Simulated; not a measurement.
This guess for HfTeS is about to be relaxed.

```
Hf Te S
1.0
     2.21193    1.27706    4.77035
    -2.21193    1.27706    4.77035
     0.00000   -2.55411    4.77035
Hf Te S
1 1 1
Direct
  0.47364 0.47364 0.47364
  0.99671 0.99671 0.99671
  0.71716 0.71716 0.71716
```

These are results of an electronic-structure code, DFT PBE, scalar-relativistic, plane waves, PAW, not measurements. Cutoff 420 eV, Gaussian smearing, Γ-centred meshes. Cell and atoms relax first on a coarse mesh and then on a finer one. In between, the cell is made exact in the group found at 0.06 Å. In metals the finer mesh still leaves noise of several meV/atom or more. The steps can't lower the symmetry of their start. No spin polarisation.

A guess keeps its type if space group and coordination stay and the shape of the cell changes little (axis ratios within about 15 %, angles within 6°); the volume may change.

Problem. Will the relaxed cell still be of the starting type?

Solution. It doesn't keep its type. The symmetry stays R3m (No. 160). The volume per atom grows by 21.4 %, from 27.0 to 32.7 Å³. The shortest distance goes from 2.67 Å (Te–S) to 2.55 Å (Hf–S). The ratio c/a of the conventional cell changes by a factor of 1.90. Counting neighbours within 15 % of an atom's shortest distance, the start has Hf 6, S 6, Te 3 and the end Hf 6, S 3, Te 3. In detail, at the end Hf is surrounded by 3 S at 2.55 Å and 3 Te at 2.91 Å; around Te lie 3 Hf at 2.91 Å; S has 3 Hf at 2.55 Å.

```xyz
3
Lattice="1.9036 1.0990 7.8170 -1.9036 1.0990 7.8170 0.0000 -2.1980 7.8170" Properties=species:S:1:pos:R:3 pbc="T T T"
Hf    0.0000    0.0000    9.4858
Te    0.0000    0.0000   23.2170
S     0.0000    0.0000   18.5967
```

Formation energies are uncorrected and refer to the elements' standard structures at the same level.

Problem. At what energy does it end?

Solution. −1.19 eV/atom. A negative formation energy is needed for stability but isn't enough: competing phases decide.

The last run used a 12×12×12 mesh for its 3-atom cell and Gaussian smearing of 0.10 eV. No dispersion correction is applied, so the spacing and binding between layers, chains or molecules are poorly described. These runs have no spin–orbit coupling, which can matter for Hf and Te. The reference forms of S and Te are held partly by dispersion forces, which this level lacks. Symmetry constrained the relaxation, so the result can be a saddle point.

Wall-clock times with 3 atoms in the input, where recorded: PBE single point, 12 s; PBE cell relaxation (2 runs), 6.2 to 13 min each. They ran on one thread of Intel Xeon at 2.5 GHz (Skylake/Cascade Lake). Launch command: `dft run input.yaml --threads 1 --pin off --max-ram 2560MiB --backend cpu --events-out ev --progress --plain --runs-dir out`. The times give a sense of scale, and aren't a controlled comparison. The hosts were shared, and the program was a development build.
